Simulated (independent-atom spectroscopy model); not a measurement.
## X-ray reflectivity of WO₃ / Si

Simulated: specular X-ray reflectivity by Parratt recursion with Névot-Croce roughness and Henke factors; no beam divergence or background; θ is the grazing angle of incidence, not 2θ. Photon energy 17479.3 eV; layers from the top.

```
layer  density (g/cm³)  thickness (nm)  roughness of its top (nm)
  WO₃             7.01            1.61                       0.27
   Si             2.33       substrate                       0.54
```

```
θ (°)  log₁₀ R
  0.1    -0.07
 0.15    -1.27
  0.2    -1.67
 0.25    -1.95
  0.3    -2.18
 0.35    -2.38
  0.4    -2.56
 0.45    -2.74
  0.5    -2.91
 0.55    -3.08
  0.6    -3.25
 0.65    -3.42
  0.7    -3.59
 0.75    -3.77
  0.8    -3.95
 0.85    -4.13
  0.9    -4.31
 0.95    -4.49
    1    -4.66
 1.05    -4.82
  1.1    -4.97
 1.15    -5.10
  1.2    -5.22
 1.25    -5.32
  1.3    -5.42
 1.35    -5.50
  1.4    -5.59
 1.45    -5.67
  1.5    -5.76
 1.55    -5.85
  1.6    -5.94
 1.65    -6.04
  1.7    -6.14
 1.75    -6.24
  1.8    -6.34
 1.85    -6.45
  1.9    -6.55
 1.95    -6.66
    2    -6.76
 2.05    -6.87
  2.1    -6.98
 2.15    -7.08
  2.2    -7.19
 2.25    -7.30
  2.3    -7.40
 2.35    -7.51
  2.4    -7.62
 2.45    -7.73
  2.5    -7.84
 2.55    -7.95
```

The reflectivity stays below one half from 0.15° on. Away from its ends the grid shows no minima deeper than 0.02 in log₁₀ R, and log₁₀ R is -8.0 at 2.55°.
